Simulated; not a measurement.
LaSb2

Computed with an electronic-structure code (plane waves, PAW, 500 eV cutoff): r²SCAN, scalar-relativistic, no spin polarisation, Γ-centred 6×6×2 mesh, 0.05 eV Gaussian smearing; PAW files: the program's generated set soft_2.

```yaml
crystal:
  lattice:
    - [3.17319, -3.11490, 0.00000]
    - [3.17319, 3.11490, 0.00000]
    - [0.00000, 0.00000, 18.90824]
  atoms:
    - { symbol: La, position: [0.63489, 0.36511, 0.89005] }
    - { symbol: La, position: [0.36511, 0.63489, 0.10995] }
    - { symbol: La, position: [0.86511, 0.13489, 0.39005] }
    - { symbol: La, position: [0.13489, 0.86511, 0.60995] }
    - { symbol: Sb, position: [0.62919, 0.37081, 0.56119] }
    - { symbol: Sb, position: [0.37081, 0.62919, 0.43881] }
    - { symbol: Sb, position: [0.87081, 0.12919, 0.06119] }
    - { symbol: Sb, position: [0.12919, 0.87081, 0.93881] }
    - { symbol: Sb, position: [0.61964, 0.88036, 0.75000] }
    - { symbol: Sb, position: [0.88036, 0.61964, 0.25000] }
    - { symbol: Sb, position: [0.38036, 0.11964, 0.25000] }
    - { symbol: Sb, position: [0.11964, 0.38036, 0.75000] }
```

The chain of runs began from a structure of the Materials Project database, expanded in volume; all values here are this work's own. Such entries can be computed or ordered models and not known phases.

The run above is the reference. The same cell was run again with other input settings; several of them aren't fit for production, so the rows show the settings' effect and aren't properties of the material.

```tsv
keys changed	outcome	ΔE (meV/atom)	P (GPa)	gap on the mesh (eV)	cell moment (μB)	largest force component (eV/Å)	SCF iterations	rough core-seconds	new warnings
none (reference)	converged	0.0	0.0	metal	–	0.006	–	–	–
scf.algorithm: "density_mixing"; scf.initial_density.chi_scale: 0.0; scf.occupations.width: 0.05 → null; scf.occupations.method: "gaussian" → "tetrahedron_uncorrected"	converged	7.1	0.0	metal	–	0.047	10	290	band table not solved further
scf.occupations.method: "gaussian" → "cold"; scf.occupations.width: 0.05 → 0.001	converged	0.0	0.0	metal	–	0.006	8	220	–
accuracy: "high"; scf.lower_state_search: "off"	converged	0.0	0.0	metal	–	0.006	10	400	–
```

These changes also left energy (to 0.1 meV/atom), pressure, gap, moment and forces as in the reference: scf.occupations.method: "gaussian" → "methfessel_paxton"; scf.occupations.width: 0.05 → 0.005; scf.mixing.algorithm: "broyden"; scf.mixing.beta: 0.05 | basis.ecutrho_ratio: 4 → 6 | accuracy: "low"; scf.algorithm: "density_mixing" | scf.n_extra_bands: 2.

ΔE is the energy with the smearing extrapolated to zero. It is left out where the change alters the Hamiltonian or the spin treatment. The varied runs start from atomic densities (corrected by the program's trained start where that serves), with the default search for lower states unless a row changes it.

Q: What happens with these changes: basis.ecutwfc: 500 → "600 eV"; hamiltonian.xc: "r2scan" → "rpbe"?

A: outcome converged, P (GPa) 1.5, gap on the mesh (eV) metal, largest force component (eV/Å) 0.184, SCF iterations 8, rough core-seconds 160.

1 further run (cut off, refused for memory, with changed atoms or starts, or in doubt) is left out.

Of the reference: Scalar-relativistic only: spin–orbit splittings of the heavy atoms' levels are missing.

Hardware used for the timed runs behind this: 4 threads of Arm Neoverse N1. The hosts were shared, and the program was a development build.
